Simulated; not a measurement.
BaN (zinc blende, F-43m) at seven volumes, PBEsol (plane waves, PAW), scaled uniformly. The runs are without spin polarisation; with an odd electron count and holes in the N 2p shell, a ferromagnetic state may lie lower and was not tried. One row is withheld.

```
V (Å³/atom)  P (GPa)
-----------  -------
23.983          4.98
24.773          3.09
25.564          1.43
26.355          0.00
27.145         -1.24
27.936             ?
28.726         -3.22
```

Problem. Fit the shown pressures and predict the withheld one.

Solution. Third-order Birch–Murnaghan: P = (3/2)B₀(x^(7/2) − x^(5/2))[1 + (3/4)(B′ − 4)(x − 1)] with x = (V₀/V)^(2/3). Least squares on the six rows gives V₀ = 26.356 Å³/atom, B₀ = 44.15 GPa, B′ = 3.82. At V = 27.936, x = 0.9619 and P = -2.30 GPa. The run itself gave -2.31 GPa.

The start of the workflow was typed in or built on a structure type; neither database checked (COD, Materials Project) lists it. Its standing as an ambient phase is unchecked. The PBEsol relaxation kept the symmetry of its start; whether a distortion lowers the energy is not shown. Its formation energy is positive at this level, so the cell may be metastable or incomplete. Scalar-relativistic: spin–orbit coupling is off unless named, which matters more the heavier the elements.

Potentials: the earlier of the program's two PAW sets. The files were generated under PBE; for other functionals the program regenerates the frozen cores, and for LDA and PBEsol the local potential too.
